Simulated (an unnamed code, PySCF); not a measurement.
A molecule has these computed properties:

| Property | Result |
|---|---|
| vertical electron affinity (to the doublet; negative means unbound) (CCSD(T)/CBS(def2-TZVPPD,def2-QZVPPD), the unnamed code; geometry B3LYP-D3(BJ)/def2-TZVP (unnamed code). Frozen core, no spin-orbit coupling) | 6.59 eV |
| mean static polarisability (PBE0/def2-TZVPD, PySCF; gas phase, geometry r2SCAN-D4/def2-TZVP) | 64.9 bohr³ |
| vertical ionisation energy (to the doublet) (CCSD(T)/CBS(def2-TZVPPD,def2-QZVPPD), the unnamed code; geometry B3LYP-D3(BJ)/def2-TZVP (unnamed code). Frozen core, no spin-orbit coupling) | 15.11 eV |
| highest occupied level (PBE0/def2-TZVPD, PySCF; gas phase, geometry r2SCAN-D4/def2-TZVP) | -13.02 eV |
| mean static polarisability (PBE/def2-TZVPD, PySCF; gas phase, geometry r2SCAN-D4/def2-TZVP) | 65.9 bohr³ |
| orbital gap (PBE/def2-TZVPD, PySCF; gas phase, geometry r2SCAN-D4/def2-TZVP) | 2.91 eV |
| highest occupied level (PBE/def2-TZVPD, PySCF; gas phase, geometry r2SCAN-D4/def2-TZVP) | -12.05 eV |
| orbital gap (PBE0/def2-TZVPD, PySCF; gas phase, geometry r2SCAN-D4/def2-TZVP) | 4.53 eV |

Which substance is it?
A) BrPb+ (SMILES [Br][Pb+])
B) H2Pb (SMILES [PbH2])
C) H3ITi (SMILES [TiH3][I])
D) IPb+ (SMILES [I][Pb+])

D, IPb+ (SMILES [I][Pb+]). The others differ: BrPb+ (SMILES [Br][Pb+]) has mean static polarisability 51.5 bohr³ (PBE/def2-TZVPD, PySCF; gas phase, geometry B3LYP-D3(BJ)/def2-TZVP) and orbital gap 3.35 eV (PBE/def2-TZVPD, PySCF; gas phase, geometry B3LYP-D3(BJ)/def2-TZVP); H2Pb (SMILES [PbH2]) has highest occupied level -5.77 eV (PBE/def2-TZVPD, PySCF; gas phase, geometry B3LYP-D3(BJ)/def2-TZVPD) and orbital gap 2.13 eV (PBE/def2-TZVPD, PySCF; gas phase, geometry B3LYP-D3(BJ)/def2-TZVPD); H3ITi (SMILES [TiH3][I]) has highest occupied level -7.40 eV (PBE/def2-TZVPD, PySCF; gas phase, geometry PBE0-D3(BJ)/def2-TZVP) and mean static polarisability 83.3 bohr³ (PBE/def2-TZVPD, PySCF; gas phase, geometry PBE0-D3(BJ)/def2-TZVP).

The unnamed code is a first-principles code.
